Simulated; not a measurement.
# Calculated with an electronic-structure code: Ge2Mo, settings compared

Run with:

```bash
dft run input.yaml --threads 1 --pin off --max-ram 2560MiB --backend cpu --events-out ev --progress --plain --runs-dir out
```

input.yaml:

```yaml
crystal:
  lattice:
    - [-2.767942, 2.767942, 2.367776]
    - [2.767942, -2.767942, 2.367776]
    - [2.767942, 2.767942, -2.367776]
  atoms:
    - { symbol: Mo, position: [0.25, 0.25, 0.0] }
    - { symbol: Mo, position: [0.75, 0.75, 0.0] }
    - { symbol: Ge, position: [0.6529, 0.1529, 0.8058] }
    - { symbol: Ge, position: [0.1529, 0.3471, 0.5] }
    - { symbol: Ge, position: [0.3471, 0.8471, 0.1942] }
    - { symbol: Ge, position: [0.8471, 0.6529, 0.5] }
  symmetry: { tolerance: 0.0003 }
kpoints:
  mp_grid: { grid: [5, 5, 5], shift: [0, 0, 0] }
magnetization:
  spin_polarized: false
scf:
  occupations: { method: fermi_dirac }
hamiltonian:
  pseudopotentials: { kind: paw }
  xc: r2scan
basis:
  ecutwfc: 500
output:
  forces: true
  stress: true
  eigenvalues: true
  write_density: true
  write_potential: true
  elf: true
  volumetric_format: npy
```

Origin of the cell: a known structure type with other elements, at an estimated volume, so it need not be a known compound.

The smearing width isn't typed, so it takes its default of 0.1 eV.

Output of this run (shortened):

```
SCF iter   1: F=—  HF=-27139.864981 eV  Δρ=1.52e-2  dr2=1.06e-1  dr2_τ=1.44e-1  defer=9
SCF iter   2: F=—  HF=-27140.047664 eV  Δρ=8.78e-3  dr2=2.73e-2  dr2_τ=1.59e-3  defer=28
SCF iter   3: F=—  HF=-27140.052538 eV  Δρ=4.08e-3  dr2=7.33e-3  dr2_τ=1.67e-4  defer=28
SCF iter   4: F=—  HF=-27140.053539 eV  Δρ=6.94e-4  dr2=2.91e-4  dr2_τ=1.11e-5  defer=28
SCF iter   5: F=—  HF=-27140.053626 eV  Δρ=1.62e-4  dr2=1.85e-5  dr2_τ=9.41e-7  defer=28
SCF iter   6: F=—  HF=-27140.053641 eV  Δρ=5.37e-5  dr2=1.26e-6  dr2_τ=2.49e-7  defer=28
SCF iter   7: F=—  HF=-27140.053643 eV  Δρ=1.61e-5  dr2=1.74e-7  dr2_τ=2.38e-8  defer=28
SCF iter   8: F=-27140.053643 eV  HF=-27140.053643 eV  Δρ=5.02e-6  dr2=2.45e-8  dr2_τ=8.75e-10
SCF 1 converged in 8 iterations: F = -27140.053643 eV  dr2 = 2.45e-8
SCF converged after 8 iterations
Free energy (F): -27140.053643 eV
Harris-Foulkes:  -27140.053643 eV  (|F-HF|=3.96e-9)
Internal energy: -27140.007292 eV  (E = F + TS)
E sigma→0 (E₀):  -27140.030468 eV
Entropy (-TS):   -0.046351 eV (-7.725 meV/atom)
Fermi energy:    21.527683 eV
--- Per-component energies (eV) ---
  E_band       = -31.657005
  E_kinetic    = 1393.963704
  E_local      = -8441.429918  (includes V_loc(G=0)·N_el)
  E_nonlocal   = 1978.323150
  E_hartree    = 3701.985357
  E_xc         = -659.876678
  E_vxc        = -823.478798  (∫ρ·V_xc dr)
  E_paw        = -14574.455741  (= ΣΔE_a)
  E_vpaw       = -1594.725203  (= ΣTr[D̂ρ^β])
  E_aug_tail   = 0.000075  (compensation charges beyond the density's cutoff)
  E_vtau       = 51.725906  (kinetic-family band-sum trace: ∫τ·v_τ [+ j·A + Jᵃ·Aᵃ] dr)
  E_ewald      = -10533.731770
  E_core_change = -4.785470  (= ΣΔE_core)
  E_smearing   = -0.046351  (= −TS)
  Σ components = -27140.053643   (vs F -27140.053643, Δ=0.00e0)
--- Forces (eV/Å), atoms counted from 1 ---
  atom   1  Mo    -0.000000     0.000000    -0.000000
  atom   2  Mo    -0.000000    -0.000000     0.000000
  atom   3  Ge    -1.504309    -1.504309     0.000000
  atom   4  Ge     1.504309    -1.504309     0.000000
  atom   5  Ge     1.504309     1.504309    -0.000000
  atom   6  Ge    -1.504309     1.504309    -0.000000
  max |Σ_I F_I| component: 4.44e-16 eV/Å
--- Stress (GPa, compression-positive) ---
       99.658617      -0.000000      -0.000000
       -0.000000      99.658617       0.000000
       -0.000000      -0.000000     106.656842
  P = ⅓ Tr σ = 101.9914 GPa (1019.914 kbar)
```

The same input was run again with these changes:

1. `basis.xc_grid` default → 3; `scf.mixing.preconditioner` default → kerker; `scf.eigensolver.kind` default → davidson
2. `basis.ecutrho_ratio` default → 8
3. `basis.xc_grid` default → 4; `kpoints.mp_grid.grid` [5, 5, 5] → [2, 2, 2]
4. `crystal.symmetry` { tolerance: 0.0003 } → { detect: false }

```
 run        end  SCF iterations  P (GPa)  max force component (eV/Å)  gap on mesh (eV)  moment (μB)  ΔE(σ→0) (meV/atom)
base  converged               8   101.99                       1.504              none            –                   0
   1  converged               8   101.99                       1.504              none            –                0.00
   2  converged               8   101.99                       1.504              none            –                0.00
   3  converged               8   104.14                       1.225              none            –               49.45
   4  converged               8   101.99                       1.504              none            –                0.00
```

Energies are compared only where functional, datasets, charge and starting cell are the same.

Not properties of the system: run 3 (too coarse or loose: `kpoints.mp_grid.grid` = [2, 2, 2]).

Caveats of the base run: no moments, though an odd count or open d shells may carry them; the given cell is far from equilibrium, with atoms too close or a volume far off; the k mesh is coarse if the cell is a metal.

The base run ran for 12 s on 1 thread of Arm Neoverse V2 (shared host), peak memory 0.58 GiB, from the program's own first density.
